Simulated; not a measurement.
Input:

Input:
```yaml
crystal:
  lattice:
    - [2.8374664205, 0.0, 0.0]
    - [-1.4187332102, 2.4573180025, 0.0]
    - [0.0, 0.0, 38.0]
  periodic: [true, true, false]
  atoms:
    - { symbol: F, position: [0.0, 0.0, 0.4248414373] }
    - { symbol: Ta, position: [0.6666666667, 0.3333333333, 0.4642187796] }
    - { symbol: N, position: [0.0, 0.0, 0.5] }
    - { symbol: Ta, position: [0.3333333333, 0.6666666667, 0.5357812204] }
    - { symbol: F, position: [0.0, 0.0, 0.5751585627] }
kpoints:
  mp_grid: { grid: [24, 24, 1] }
basis: { xc_grid: 2 }
hamiltonian:
  xc: pbe
  pseudopotentials: { kind: paw }
scf:
  occupations: { method: gaussian, width: 0.05 }
relax:
  f_tol: 0.005
  max_steps: 150
output:
  eigenvalues: true
  stress: true
  write_potential: true
  volumetric_format: []
```

Output (shortened):

```
WARN output.stress: scf.convergence.dr2_threshold = 2.5e-8 eV (the default of a walk held to its f_tol) is looser than the 5e-10 eV advised for a printed …
Pseudopotential: F, paw, valence charge 7
Pseudopotential: Ta, paw, valence charge 13
Pseudopotential: N, paw, valence charge 5
Functional definition: PBE
Crystal: 5 atoms, lattice volume = 264.957 Å³
Basis set: ecut = 420 eV, 5227 PW (Γ), exchange–correlation on 40×40×512 points (8 copies of the dense FFT grid, shifted against one another)
Bands: 28, of which v1, the nominal top of the filled ones, is band 23 counted from 1 (22 counted from 0)
Symmetry: 12 space group operations
Space group: P-3m1 (ITA 164), of the structure as read, at distance tolerance 6.4e-5 Å
k-points: 61 of 576
SCF iter   1: F=—  HF=-21867.128170 eV  |F-HF|=—  |Δ(HF+E_count)|=         —  Δρ=4.22e-3  dr2=5.82e-2  ethr=1.77e-3  ⟨swp⟩=14.1  Hψ=13963  notcnv=0
preconditioner: auto → LDOS
SCF iter   2: F=—  HF=-21867.133456 eV  |F-HF|=—  |Δ(HF+E_count)|=   5.29e-3  Δρ=2.98e-3  dr2=4.92e-2  ethr=1.29e-4  ⟨swp⟩=4.5  Hψ=5060  notcnv=0  defer=59
SCF iter   3: F=—  HF=-21867.122180 eV  |F-HF|=—  |Δ(HF+E_count)|=   1.13e-2  Δρ=5.85e-4  dr2=6.19e-4  ethr=1.09e-4  ⟨swp⟩=3.7  Hψ=3944  notcnv=0  defer=59
SCF iter   4: F=—  HF=-21867.122567 eV  |F-HF|=—  |Δ(HF+E_count)|=   3.87e-4  Δρ=2.12e-4  dr2=8.27e-5  ethr=1.38e-6  ⟨swp⟩=3.8  Hψ=4560  notcnv=0  defer=59
SCF iter   5: F=—  HF=-21867.122554 eV  |F-HF|=—  |Δ(HF+E_count)|=   1.29e-5  Δρ=4.30e-5  dr2=3.20e-6  ethr=1.84e-7  ⟨swp⟩=3.7  Hψ=4179  notcnv=0  defer=59
iter 6 did not close the SCF: its close was put off until two iterations running show no level that it waits for move by more than its bar …
SCF iter   6: F=-21867.122556 eV  HF=-21867.122555 eV  |F-HF|=1.31e-7  |Δ(HF+E_count)|=   1.55e-6  Δρ=1.11e-5  dr2=3.85e-7  ethr=1.39e-9  ⟨swp⟩=31.5  Hψ=26129  notcnv=0
iter 7 did not close the SCF: its close was put off until two iterations running show no level that it waits for move by more than its bar …
SCF iter   7: F=-21867.122556 eV  HF=-21867.122556 eV  |F-HF|=9.48e-8  |Δ(HF+E_count)|=   2.33e-7  Δρ=3.13e-6  dr2=2.10e-8  ethr=8.55e-10  ⟨swp⟩=15.5  Hψ=19972  notcnv=0
SCF iter   8: F=-21867.122556 eV  HF=-21867.122556 eV  |F-HF|=2.56e-8  |Δ(HF+E_count)|=   8.14e-8  Δρ=8.12e-7  dr2=1.21e-9  ethr=4.67e-11  ⟨swp⟩=13.9  Hψ=17980  notcnv=0
SCF 1 converged in 8 iterations: F = -21867.122556 eV  dr2 = 1.21e-9
relax step   1: F+E_penalty+E_count = -21867.12255580 eV  Δ(F+E_penalty+E_count) = +0.000e0 eV  max|allowed force component| = 6.711e-1 eV/Å  Δτ_max = 0.0000 Å  (8 SCF iters, dr2 threshold 6.25e-7 eV, accepted)
Crystal: 5 atoms, lattice volume = 264.957 Å³
iter 1 solved again at ethr=2.77e-4 eV; its pass at ethr=3.10e-3 eV (dr2=1.25e-1 eV) is discarded
SCF iter   1: F=—  HF=-21867.240379 eV  |F-HF|=—  |Δ(HF+E_count)|=         —  Δρ=7.90e-3  dr2=1.23e-1  ethr=2.77e-4  ⟨swp⟩=2.9  Hψ=8550  notcnv=0  defer=64
preconditioner: auto → LDOS
SCF iter   2: F=—  HF=-21867.237054 eV  |F-HF|=—  |Δ(HF+E_count)|=   3.33e-3  Δρ=4.35e-3  dr2=7.75e-2  ethr=2.74e-4  ⟨swp⟩=5.1  Hψ=4509  notcnv=0  defer=64
SCF iter   3: F=—  HF=-21867.217869 eV  |F-HF|=—  |Δ(HF+E_count)|=   1.92e-2  Δρ=9.10e-4  dr2=2.19e-3  ethr=1.72e-4  ⟨swp⟩=4.3  Hψ=4440  notcnv=0  defer=63
SCF iter   4: F=—  HF=-21867.218455 eV  |F-HF|=—  |Δ(HF+E_count)|=   5.86e-4  Δρ=2.77e-4  dr2=1.76e-4  ethr=4.87e-6  ⟨swp⟩=3.2  Hψ=3674  notcnv=0  defer=63
SCF iter   5: F=-21867.218459 eV  HF=-21867.218453 eV  |F-HF|=6.02e-6  |Δ(HF+E_count)|=   2.33e-6  Δρ=7.47e-5  dr2=6.13e-6  ethr=6.26e-8  ⟨swp⟩=33.7  Hψ=29818  notcnv=0
SCF 2 converged in 5 iterations: F = -21867.218459 eV  dr2 = 6.13e-6
  Residual-converged pass: ⟨swp⟩=1.0  Hψ=1955  notcnv=0  max |occ|·‖R‖ = 7.0e-9 eV (tolerance 1.0e-8 eV)  dr2=6.13e-6  dr2_onsite=4.14e-7  max |Δocc| = 2.9e-10
relax step   2: F+E_penalty+E_count = -21867.21845866 eV  Δ(F+E_penalty+E_count) = -9.590e-2 eV  max|allowed force component| = 5.682e-2 eV/Å  Δτ_max = 0.1085 Å  (5 SCF iters, dr2 threshold 2.82e-5 eV, accepted)
Crystal: 5 atoms, lattice volume = 264.957 Å³
SCF iter   1: F=—  HF=-21867.218455 eV  |F-HF|=—  |Δ(HF+E_count)|=         —  Δρ=2.06e-4  dr2=2.48e-4  ethr=3.95e-6  ⟨swp⟩=2.7  Hψ=3800  notcnv=0  defer=2
preconditioner: auto → LDOS
SCF iter   2: F=—  HF=-21867.218405 eV  |F-HF|=—  |Δ(HF+E_count)|=   5.04e-5  Δρ=1.23e-4  dr2=1.03e-4  ethr=5.52e-7  ⟨swp⟩=4.4  Hψ=4680  notcnv=0  defer=3
SCF iter   3: F=—  HF=-21867.218706 eV  |F-HF|=—  |Δ(HF+E_count)|=   3.01e-4  Δρ=3.08e-5  dr2=2.59e-6  ethr=2.30e-7  ⟨swp⟩=3.6  Hψ=3601  notcnv=0  defer=3
iter 4 did not close the SCF: its close was put off until two iterations running show no level that it waits for move by more than its bar …
SCF iter   4: F=-21867.218707 eV  HF=-21867.218707 eV  |F-HF|=2.94e-7  |Δ(HF+E_count)|=   9.18e-7  Δρ=7.92e-6  dr2=8.68e-8  ethr=4.48e-10  ⟨swp⟩=24.8  Hψ=25859  notcnv=0
iter 5 did not close the SCF: its close was put off until two iterations running show no level that it waits for move by more than its bar …
SCF iter   5: F=-21867.218707 eV  HF=-21867.218707 eV  |F-HF|=1.05e-7  |Δ(HF+E_count)|=   2.34e-7  Δρ=1.97e-6  dr2=4.43e-9  ethr=1.93e-10  ⟨swp⟩=14.2  Hψ=18061  notcnv=0
SCF iter   6: F=-21867.218707 eV  HF=-21867.218707 eV  |F-HF|=1.27e-8  |Δ(HF+E_count)|=   9.44e-8  Δρ=4.54e-7  dr2=1.78e-10  ethr=9.84e-12  ⟨swp⟩=13.1  Hψ=17018  notcnv=0
SCF 3 converged in 6 iterations: F = -21867.218707 eV  dr2 = 1.78e-10
relax step   3: F+E_penalty+E_count = -21867.21870704 eV  Δ(F+E_penalty+E_count) = -2.484e-4 eV  max|allowed force component| = 3.916e-3 eV/Å  Δτ_max = 0.0048 Å  (6 SCF iters, dr2 threshold 2.02e-7 eV, accepted)
Crystal: 5 atoms, lattice volume = 264.957 Å³
iter 1 solved again at ethr=1.87e-12 eV; its pass at ethr=3.10e-3 eV (dr2=8.40e-10 eV) is discarded
SCF iter   1: F=—  HF=-21867.218563 eV  |F-HF|=—  |Δ(HF+E_count)|=         —  Δρ=9.09e-7  dr2=8.00e-10  ethr=1.87e-12  ⟨swp⟩=4.0  Hψ=7662  notcnv=0
preconditioner: auto → LDOS
SCF iter   2: F=—  HF=-21867.218707 eV  |F-HF|=—  |Δ(HF+E_count)|=   1.44e-4  Δρ=1.22e-6  dr2=1.91e-9  ethr=1.78e-12  ⟨swp⟩=15.9  Hψ=17779  notcnv=0
SCF iter   3: F=-21867.218707 eV  HF=-21867.218707 eV  |F-HF|=4.37e-11  |Δ(HF+E_count)|=  1.42e-10  Δρ=3.61e-7  dr2=8.84e-11  ethr=1.78e-12  ⟨swp⟩=11.6  Hψ=15213  notcnv=0
SCF 4 converged in 3 iterations: F = -21867.218707 eV  dr2 = 8.84e-11
relax step   4: F+E_penalty+E_count = -21867.21870704 eV  Δ(F+E_penalty+E_count) = +2.583e-10 eV  max|allowed force component| = 3.911e-3 eV/Å  Δτ_max = 0.0000 Å  (3 SCF iters, accepted)
WARN: The output density's exchange-correlation potential varies sharply where the density is thin …
the relaxation is at rest under the 12 symmetry operations that the run kept from its start: a minimum is not shown …
SCF converged after 3 iterations
Stability not checked: this state was not tested for a lower state beside it, because too few of the mixer's solves of this state at the end of the SCF gave a …
Free energy (F): -21867.218707 eV
Harris-Foulkes:  -21867.218707 eV  (|F-HF|=4.37e-11)
Internal energy: -21867.217444 eV  (E = F + TS)
E sigma→0 (E₀):  -21867.218075 eV
Entropy (-TS):   -0.001264 eV (-0.253 meV/atom)
Fermi energy:    -3.962609 eV
--- Per-component energies (eV) ---
  E_band       = -1188.398680
  E_kinetic    = 1286.643563
  E_local      = -190543.864292  (includes V_loc(G=0)·N_el)
  E_nonlocal   = 222.420334
  E_hartree    = 94458.929144
  E_xc         = -659.476950
  E_vxc        = -692.993042  (∫ρ·V_xc dr)
  E_paw        = -17322.552672  (= ΣΔE_a)
  E_vpaw       = -378.467938  (= ΣTr[D̂ρ^β])
  E_aug_tail   = 0.004399  (compensation charges beyond the density's cutoff)
  E_ewald      = 90690.679030
  E_smearing   = -0.001264  (= −TS)
  E_closure    = 0.000000  (closes the sum)
  Σ components = -21867.218707   (vs F -21867.218707, Δ=0.00e0)
  [band-id]    e_kinetic+e_local+e_nonlocal+2·e_hartree+e_vxc+e_vpaw+e_augmentation_tail = -1188.398687   (vs E_band -1188.398680, Δ=-7.09e-6)
--- Forces (eV/Å), atoms counted from 1 ---
  atom   1  F      0.00000000     0.00000000    -0.00196339
  atom   2  Ta     0.00000000     0.00000000     0.00391123
  atom   3  N      0.00000000     0.00000000     0.00000000
  atom   4  Ta     0.00000000     0.00000000    -0.00391123
  atom   5  F      0.00000000     0.00000000     0.00196339
  max |Σ_I F_I| component: 9.25e-18 eV/Å
--- 2D stress c σ (N/m, compression-positive) ---
       15.106342       0.000000       0.000000
        0.000000      15.106342       0.000000
        0.000000       0.000000       0.000000
  P = ½ c Tr σ = 15.1063 N/m
--- Band table (eV; the first three rows and the last of 61) ---
  k-point 0: bands = ["-73.5858", "-73.5715", "-40.7908", "-40.4608", "-39.4293", "-39.4293", "-39.4181", "-39.4181", "-30.7584", "-30.7230", "-22.0841", "-14.4556", "-12.8908", "-11.3708", "-11.3708", "-11.3665", "-11.3665", "-11.0564", "-9.3456", "-9.3456", …
  k-point 1: bands = ["-73.5838", "-73.5696", "-40.7844", "-40.4570", "-39.4550", "-39.4435", "-39.4354", "-39.4226", "-30.7512", "-30.7173", "-22.0649", "-14.4046", "-12.8795", "-11.4430", "-11.4125", "-11.3760", "-11.3691", "-11.0319", "-9.4389", "-9.3513", …
  k-point 2: bands = ["-73.5779", "-73.5640", "-40.7655", "-40.4460", "-39.5302", "-39.5169", "-39.4529", "-39.4364", "-30.7306", "-30.7008", "-22.0090", "-14.2582", "-12.8482", "-11.6121", "-11.5459", "-11.3908", "-11.3795", "-11.0030", "-9.6913", "-9.3678", …
  k-point 60: bands = ["-73.4479", "-73.4479", "-40.4880", "-40.3969", "-40.3636", "-40.3636", "-40.2216", "-40.2216", "-30.3938", "-30.3875", "-20.7974", "-13.3895", "-13.3895", "-12.7179", "-12.7179", "-12.3849", "-12.3740", "-11.4911", "-11.4911", …
--- Relaxed structure (4 steps of the walk, 4 accepted, 0 SCFs on fresh bases) ---
  F+E_penalty+E_count = -21867.21870704 eV   max|allowed force component| = 3.911e-3 eV/Å
  cell:  # Å, volume = 264.9572 Å³
    - [2.8374664204778886, -2.8867484738290073e-11, 0.0]
    - [-1.4187332102139443, 2.457318002533583, 0.0]
    - [0.0, 0.0, 38.0]
  atoms:
    - { symbol: F, position: [0.0, 2.341749144223711e-18, 0.4221134779043849] }
    - { symbol: Ta, position: [0.6666666666666667, 0.33333333333333337, 0.46246803714199847] }
    - { symbol: N, position: [0.0, 0.0, 0.5] }
    - { symbol: Ta, position: [0.3333333333333333, 0.6666666666666667, 0.5375319628580015] }
    - { symbol: F, position: [0.0, -2.341749144223712e-18, 0.577886522095615] }
```

Cost: around 2.5 core-minutes (rough) on shared cores.

This run is a variant of the relaxed cell: strain -4 % along x, -4 % along y, atoms relaxed.

The layer was typed in or built on a layer type; whether it exists free-standing was not checked. The strained cell keeps its size and symmetry.

Potentials: the later of the program's two PAW sets.

The program is a plane-wave DFT code.
